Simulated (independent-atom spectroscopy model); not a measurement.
# Angle-resolved photoemission from 4 nm TiO₂ on GaN

Calculated: angle-resolved photoelectron peak ratio of a uniform film on a substrate, with effective attenuation lengths from TPP-2M inelastic mean free paths (nominal band gaps) corrected for elastic scattering by the single-scattering albedo, Dirac-Hartree-Slater cross sections, magic-angle geometry in the dipole approximation. Angles are from the surface normal. Film TiO₂ (3.79 g/cm³) on GaN (6.15 g/cm³), photon energy 1486.7 eV, peaks O 1s (film) and Ga 2p3/2 (substrate).

Attenuation lengths: 1.80 nm for the film peak in the film, 0.827 nm for the substrate peak in the film and 0.707 nm in the substrate.

The ratio is R = R∞·[1 − exp(−d/(L_f cos θ))]/exp(−d/(L_s cos θ)), with L_f and L_s the first two lengths and R∞ = 0.4507 the ratio of the bulk signals, which holds the third.

```tsv
emission angle (°)	film/substrate ratio
0	50.7
10	54.8
20	70.3
30	111
40	235
```
